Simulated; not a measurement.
# Formation energy of AcO in the antiNiAs structure

Level of theory: DFT, PBEsol, scalar-relativistic, no spin polarisation; plane waves to 600 eV with PAW datasets, 10×10×6 k-mesh, Gaussian smearing of 0.05 eV. The datasets are the program's generated set soft_2.

The start was a prototype's sites filled with these elements, not a measured cell.

Symmetry: P6_3/mmc, No. 194, hexagonal system. The conventional cell has a = 3.780 Å, b = 3.780 Å, c = 6.202 Å, α = 90.00°, β = 90.00°, γ = 120.00°. Ac (site symmetry -6m2) is surrounded by 6 O at 2.68 Å. Around O (site symmetry -3m) lie 6 Ac at 2.68 Å. (Neighbours are counted to 15 % beyond the shortest distance.)

The elements were computed in their standard states (gases as isolated molecules) with the same datasets, cutoff and functional (metals past bismuth relaxed, though not below 94.5 % of their measured volumes, the rest of the way estimated from pressure and bulk modulus). Total energies depend on the potentials used, so only differences within one code and one set of settings carry meaning.

Energy of the relaxed cell (4 atoms, smearing extrapolated to zero): -32843.811 eV. Elements, in eV/atom: Ac -15858.377, O -558.292.

Task: What is the formation energy?

Result: [-32843.811 − (2 × -15858.377 + 2 × -558.292)] / 4 = -2.62 eV/atom, or -253 kJ per mole of atoms.

The value is for 0 K, without zero-point energy and without any correction for the binding of gas molecules. Uncorrected semilocal values for oxides, chalcogenides and halides often miss by tenths of an eV an atom. A negative value shows stability against the elements alone, not against other compounds or structures.

A formal count (Ac³⁺, O²⁻) leaves 1 electron a formula unit beyond the anions' closed shells. It goes into the bands above the anion p states, which fits the metal found.

Scalar-relativistic only: spin–orbit splittings of the heavy atoms' levels are missing.

Wall time of the runs with 4 atoms in the input, where recorded: PBEsol fixed-volume relaxation (4 runs), 4.8 to 8.4 s each; PBEsol single point, 9.5 s. They ran on 4 threads of Intel Xeon 6975P-C (Granite Rapids). Launch command: `dft run input.yaml --threads 4 --pin off --max-ram 4096MiB --backend cpu --events-out ev --progress --plain --runs-dir out`. The times give a sense of scale, and aren't a controlled comparison. The hosts were shared with other jobs. The program was a development build.
